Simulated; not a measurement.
**119Sn Mössbauer parameters in K3SnPCO7**

Cell: a computed structure from the Materials Project (it need not be an observed phase), atoms as given.

```cif
data_K3SnPCO7
_symmetry_space_group_name_H-M 'P2_1/m'
_symmetry_Int_Tables_number 11
_cell_length_a 5.6887
_cell_length_b 7.5518
_cell_length_c 10.1495
_cell_angle_alpha 90.000
_cell_angle_beta 91.877
_cell_angle_gamma 90.000
loop_
_atom_site_label
_atom_site_type_symbol
_atom_site_symmetry_multiplicity
_atom_site_Wyckoff_symbol
_atom_site_fract_x
_atom_site_fract_y
_atom_site_fract_z
K1 K 2 e 0.2364 0.2500 0.9163
K2 K 4 f 0.7435 0.0023 0.7425
Sn Sn 2 e 0.2264 0.7500 0.6273
P P 2 e 0.2917 0.2500 0.5889
C C 2 e 0.2621 0.7500 0.9334
O13 O 2 e 0.7307 0.2500 0.9382
O14 O 2 e 0.0589 0.7500 0.8689
O15 O 2 e 0.4567 0.7500 0.8687
O16 O 4 f 0.2190 0.0823 0.6680
O18 O 2 e 0.5653 0.2500 0.5757
O19 O 2 e 0.8269 0.7500 0.5533
```

One atom of each set is listed.

Computed with an electronic-structure code: DFT, r2SCAN, plane waves and PAW, scalar-relativistic, 500 eV cutoff, Γ-centred 4×3×2 k-points, Fermi–Dirac smearing 0.02 eV.

Isomer shifts (against SnO₂) follow from the electron density at the nucleus, δ = α(ρ − ρ₀), with α = 0.093 mm s⁻¹ a₀³ and ρ₀ = 183072.84 a₀⁻³ from a line fitted to 8 measured compounds at this level of theory (rms miss 0.14 mm/s). ΔE_Q = ½eQV_zz(1 + η²/3)^½ with Q = -0.132 b for the 23.9 keV state.

**Question.** Give the isomer shift and quadrupole splitting of each Sn site.

**Answer.** 

```tsv
site	atoms	first shell	ρ − ρ₀ (a₀⁻³)	δ (mm/s)	ΔE_Q (mm/s)	η
Sn	2	6 O at 2.37–2.74 Å	47.1	4.37	-0.21	0.52
```



The largest force is 0.9 eV/Å, so the atoms aren't at the calculated equilibrium and relaxing them would move these values. Without spin–orbit coupling (the program notes it for Sn) the gradients can shift by some per cent, and by up to a factor of two, as the program warns. With these PAW files V_zz is typically within 2 to 3 % of all-electron values, but misses above 10 % occur on Sn. Shifts outside the range of the fitted compounds (-0.5 to 3.2 mm/s for Sn) are extrapolations.

The run took 1.7 min of wall time (1.7 min of CPU time) and 1.9 GiB at its peak, on 1 thread of Intel Xeon Platinum 8375C CPU @ 2.90GHz (Ice Lake) (x86_64; 48 cores open to the job, memory cap 2.5 GiB, no GPU), a shared host with a load of 0.5 a core.
